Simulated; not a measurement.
A starting guess for Mg:

```
CELL_PARAMETERS angstrom
      0.00000     4.11342     4.11342
      4.11342     0.00000     4.11342
      4.11342     4.11342     0.00000
ATOMIC_POSITIONS crystal
  Mg 0.75000 0.75000 0.75000
  Mg 0.50000 0.50000 0.50000
  Mg 0.12500 0.62500 0.12500
  Mg 0.12500 0.12500 0.12500
  Mg 0.62500 0.12500 0.12500
  Mg 0.12500 0.12500 0.62500
```

Problem. What pressure does the unnamed program at the PBE level (PAW) find here?

Solution. 1.0 GPa.

Problem. Cell and atoms are relaxed under the start's symmetry. What changes?

Solution. The volume grows by 2.7 % and the energy changes by -2 meV/atom; space group Fd-3m. Structure at the end of this first relaxation, on a coarse k-mesh:
```
CELL_PARAMETERS angstrom
      0.00000     4.15056     4.15056
      4.15056     0.00000     4.15056
      4.15056     4.15056     0.00000
ATOMIC_POSITIONS crystal
  Mg 0.75000 0.75000 0.75000
  Mg 0.50000 0.50000 0.50000
  Mg 0.12500 0.62500 0.12500
  Mg 0.12500 0.12500 0.12500
  Mg 0.62500 0.12500 0.12500
  Mg 0.12500 0.12500 0.62500
```

The start of the workflow was typed in or built on a structure type; neither database checked (COD, Materials Project) lists it. It is not the phase usual at ambient conditions (space group No. 194). The PBE relaxation kept the symmetry of its start; whether a distortion lowers the energy is not shown.

Potentials: the later of the program's two PAW sets.
